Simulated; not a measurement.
An input:

Input:
```yaml
crystal:
  lattice:
    - [3.2440429176, 0.0, 0.0]
    - [-1.6220214588, 2.8094235776, 0.0]
    - [0.0, 0.0, 41.0]
  periodic: [true, true, false]
  atoms:
    - { symbol: H, position: [0.3333333333, 0.6666666667, 0.407993055] }
    - { symbol: Si, position: [0.3333333333, 0.6666666667, 0.4443726563] }
    - { symbol: Ca, position: [0.0, 0.0, 0.5] }
    - { symbol: Si, position: [0.6666666667, 0.3333333333, 0.5556273437] }
    - { symbol: H, position: [0.6666666667, 0.3333333333, 0.592006945] }
kpoints:
  mp_grid: { grid: [24, 24, 1] }
hamiltonian:
  xc: r2scan
  dispersion: d4
  pseudopotentials: { kind: paw }
scf:
  occupations: { method: gaussian, width: 0.05 }
relax:
  f_tol: 0.002
  max_steps: 80
  cell: { stress_2d_tol: 0.01 }
output:
  eigenvalues: true
```

Problem. How many symmetry operations and irreducible k-points will the run report?

Solution. 12 operations, 61 of 576 k-points.

Problem. With a cutoff of 500 eV, how many plane waves at Γ?

Solution. 9431.

It took very roughly 3 core-minutes on shared server cores.

Space group P-3m1 (H-capped MSi2 (111) trilayer-type). The layer was typed in or built on a layer type; whether it exists free-standing was not checked. The r²SCAN+D4 relaxation kept the symmetry of its start; whether a distortion lowers the energy is not shown.

Potentials: the later of the program's two PAW sets.

The program is a plane-wave DFT code.
